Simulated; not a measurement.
Task: Monolayer MoGeN₄Si (Janus MA2Z4-type, P3m1 in the vacuum cell, 7 atoms) is relaxed with PBE (plane waves, PAW). What in-plane lattice and thickness result?

Result: a = 2.964 Å; 7.22 Å between the outermost nuclei.

Band gap: 1.33 eV (indirect). Valence-band maximum: at Γ. Conduction-band minimum: at K. Ionisation potential (Kohn–Sham): 5.69 from the upper, 5.20 eV from the lower vacuum level. Electron affinity (Kohn–Sham): 4.36 from the upper, 3.87 eV from the lower vacuum level. Electron effective mass, in the valley at K: 0.40 mₑ. Step of the vacuum level across the layer: 0.49 eV.

The layer was typed in or built on a layer type; whether it exists free-standing was not checked. The PBE relaxation kept the symmetry of its start; whether a distortion lowers the energy is not shown. The run is not spin-polarised. Scalar-relativistic: spin–orbit coupling is off unless named, which matters more the heavier the elements.

Potentials: the later of the program's two PAW sets.
